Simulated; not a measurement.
Relaxed-ion elastic tensor of MgBeS2 in space group P3m1 (No. 156; Be on 1b, S on 1b, Mg on 1c, S on 1c) in GPa (Voigt order), plane-wave PAW PBEsol; density 2.23 g/cm³, 18.18 Å³ per atom.

```
      1     2     3     4     5     6
-  ----  ----  ----  ----  ----  ----
1   106  47.1  44.0  -2.8   0.0   0.0
2  47.1   106  44.0   2.8   0.0   0.0
3  44.0  44.0   158   0.0   0.0   0.0
4  -2.8   2.8   0.0  18.9   0.0   0.0
5   0.0   0.0   0.0   0.0  18.9  -2.8
6   0.0   0.0   0.0   0.0  -2.8  29.4
```

Question: Is the crystal mechanically stable?

Answer: Yes: the smallest eigenvalue of C is 18.3 GPa.

Question: Work out the Voigt, Reuss and Hill averages.

Answer: K_V = 71.1, K_R = 69.3, K_H = 70.2; G_V = 29.1, G_R = 25.4, G_H = 27.2 GPa.

Question: Give Young's modulus, Poisson's ratio, Pugh's ratio and the universal anisotropy index.

Answer: E = 9KG/(3K + G) = 72.3 GPa; ν = 0.33; K/G = 2.58 (ductile by the Pugh limit of 1.75); A_U = 5G_V/G_R + K_V/K_R − 6 = 0.76.

Question: Estimate the sound speeds and the Debye temperature.

Answer: v_l = √((K + 4G/3)/ρ) = 6920 m/s, v_t = √(G/ρ) = 3500 m/s, mean 3920 m/s; Θ = (h/k)(3n/4πV)^(1/3) v_m = 444 K.

Question: Solve the Christoffel equation for the three sound speeds along x, y, z.

Answer: Eigenvalues of C_ijkl n_j n_l equal ρv² (piezoelectric stiffening left out). In km/s, slowest first: x 2.86, 3.68, 6.90; y 2.91, 3.63, 6.90; z 2.92, 2.92, 8.42.

Question: How much does each axis shrink under pressure?

Answer: Linear compressibilities β_i = Σ_j S_ij (j = 1 to 3): x 5.6, y 5.6, z 3.2 per TPa.

The start of the workflow was typed in or built on a structure type; neither database checked (COD, Materials Project) lists it. Its standing as an ambient phase is unchecked. The cell was relaxed with PBEsol under the symmetry of its start; whether a distortion lowers the energy is not shown. The volume moved by 19 % from the start of the relaxation.

Potentials: the earlier of the program's two PAW sets. The files were generated under PBE; for other functionals the program regenerates the frozen cores, and for LDA and PBEsol the local potential too.
